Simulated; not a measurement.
HgBr:
```xyz
4
Lattice="-2.3339 2.3339 5.6319 2.3339 -2.3339 5.6319 2.3339 2.3339 -5.6319" Properties=species:S:1:pos:R:3 pbc="T T T"
Hg     0.0000     0.0000     9.9739
Hg     0.0000     0.0000     1.2900
Br     0.0000     0.0000     7.3968
Br     0.0000     0.0000     3.8671
```

Relaxed with r²SCAN+D4. Special points in fractions of this cell's reciprocal vectors: Γ (0.000, 0.000, 0.000); X (0.000, 0.000, 0.500); P (0.250, 0.250, 0.250); N (0.000, 0.500, 0.000); M (0.500, 0.500, -0.500); S (0.293, 0.707, -0.293); S0 (-0.293, 0.293, 0.293); R (-0.086, 0.086, 0.500); G (0.500, 0.500, -0.086).

Question: List the band energies nearest the valence-band maximum at these points for plane-wave PAW r²SCAN+D4.

Answer: In eV from the valence-band maximum; about four levels below and three above (degenerate sets whole), none deeper than 8.9 eV; points with the same levels are listed once.

```tsv
k	below	above
Γ	-1.70 -1.70 -1.20 -1.20	3.41 6.32 6.32
X	-2.31 -1.63 -1.49 -1.24	3.36 5.07 6.28
P	-2.67 -2.67 -1.40 -1.40 -0.79	2.57 5.57 5.57
N	-1.11 -1.06 -1.05 -0.01	3.32 3.95 5.69
M	-2.16 -2.16 -0.95 -0.95 -0.62	2.78 5.96 6.94
S	-1.39 -0.90 -0.47 -0.25	3.85 4.24 5.91 5.91
R	-1.84 -1.67 -1.21 -1.03	3.39 4.72 6.30
```

Space group I4/mmm. The first step of the workflow began from a Materials Project structure, measured or hypothetical; the Crystallography Open Database files this formula in space group No. 139, but the cells were not matched. Its standing as an ambient phase is unchecked. The cell was relaxed with r²SCAN+D4 under the symmetry of its start; whether a distortion lowers the energy is not shown. Scalar-relativistic: spin–orbit coupling is off unless named, which matters more the heavier the elements.

Potentials: the later of the program's two PAW sets.
